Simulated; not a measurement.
MoIr:
Space group Pmma (No. 51); a = 4.455 Å, b = 2.773 Å, c = 4.845 Å, α = β = γ = 90.00°

| atom | site | symmetry | x | y | z |
|---|---|---|---|---|---|
| Ir | 2f | mm2 | 0.2500 | 0.5000 | 0.6751 |
| Mo | 2e | mm2 | 0.2500 | 0.0000 | 0.1705 |

Relaxed at zero pressure with plane-wave PAW PBE.

The volume is lowered by 9 % and shape and atoms relax at that volume. What pressure results, and how do the axes share the change?

36.3 GPa; a -2.9 %, b -3.1 %, c -3.3 %; the energy rises by 140 meV/atom.

Give the new structure.


Space group Pmma (No. 51); a = 4.3262 Å, b = 2.6868 Å, c = 4.6861 Å, α = 90.00°, β = 90.00°, γ = 90.00°

| atom | site | symmetry | x | y | z |
|---|---|---|---|---|---|
| Ir | 2f | mm2 | 0.2500 | 0.5000 | 0.6735 |
| Mo | 2e | mm2 | 0.2500 | 0.0000 | 0.1697 |

The phase is kept; no other phase was compared at this pressure.

The workflow started from an entry of the Crystallography Open Database (COD). Its standing as an ambient phase is unchecked. The PBE relaxation kept the symmetry of its start; its stability against distortions is not shown here. The run is not spin-polarised. Axis ratios of metals converge slowly with the k-mesh, so a and c are less sure than the volume. Spin–orbit coupling is left out wherever it is not named.

Potentials: the later of the program's two PAW sets.
